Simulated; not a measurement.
**Question.** BaAg$_{2}$SnSe$_{4}$ in space group I222 (No. 23; Ba on 2a, Ag on 4j, Sn on 2c, Se on 8k) is relaxed with HSE06 in a plane-wave PAW code. What lattice parameters of the conventional cell result?

**Answer.** a = 7.139 Å, b = 7.642 Å, c = 8.478 Å.

**Question.** Give the free coordinates with the occupied sites.

**Answer.** In one choice of origin and axes:

```tsv
atom	site	symmetry	x	y	z
Ba	2a	222	0.0000	0.0000	0.0000
Ag	4j	..2	0.0000	0.5000	0.1869
Sn	2c	222	0.0000	0.0000	0.5000
Se	8k	1	0.2046	0.1914	0.3271
```

**Question.** Is it a metal or does it have a gap at this level?

**Answer.** A gap of 0.98 eV, indirect.

The first step of the workflow began from a Materials Project structure, measured or hypothetical; the Crystallography Open Database files this formula in space group No. 23, but the cells were not matched. Its standing as an ambient phase is unchecked. The HSE06 relaxation kept the symmetry of its start; whether a distortion lowers the energy is not shown. The run is not spin-polarised. The hybrid was solved on a coarse mesh, the path and, where they were found, the r²SCAN edge points; its band edges are the extreme levels among these. Scalar-relativistic: spin–orbit coupling is off unless named, which matters more the heavier the elements.

Potentials: the later of the program's two PAW sets.
